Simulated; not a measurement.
A starting guess for SiB₂Mo₂:

```
CELL_PARAMETERS angstrom
      1.50340    -5.68370     0.00000
      1.50340     5.68370     0.00000
      0.00000     0.00000     2.97800
ATOMIC_POSITIONS crystal
  Si 0.00000 0.00000 0.00000
  Mo 0.35307 0.64693 0.50000
  Mo 0.64693 0.35307 0.50000
  B  0.20579 0.79421 0.00000
  B  0.79421 0.20579 0.00000
```

**Question.** What pressure and largest force component does PBE (plane waves, PAW) find here?

**Answer.** 25.6 GPa and 3.66 eV/Å.

**Question.** Cell and atoms are relaxed under the start's symmetry. What changes?

**Answer.** The volume grows by 5.7 % and the energy changes by -144 meV/atom; space group Cmmm. Structure at the end of this first relaxation, on a coarse k-mesh:
```
CELL_PARAMETERS angstrom
      1.53343    -5.58812     0.00000
      1.53343     5.58812     0.00000
      0.00000     0.00000     3.13950
ATOMIC_POSITIONS crystal
  Si 0.00000 0.00000 0.00000
  Mo 0.36341 0.63659 0.50000
  Mo 0.63659 0.36341 0.50000
  B  0.20784 0.79216 0.00000
  B  0.79216 0.20784 0.00000
```

The start of the workflow was typed in or built on a structure type; neither database checked (COD, Materials Project) lists it. Its standing as an ambient phase is unchecked. The cell was relaxed with PBE under the symmetry of its start; its stability against distortions is not shown here. The run is not spin-polarised.

Potentials: the later of the program's two PAW sets.
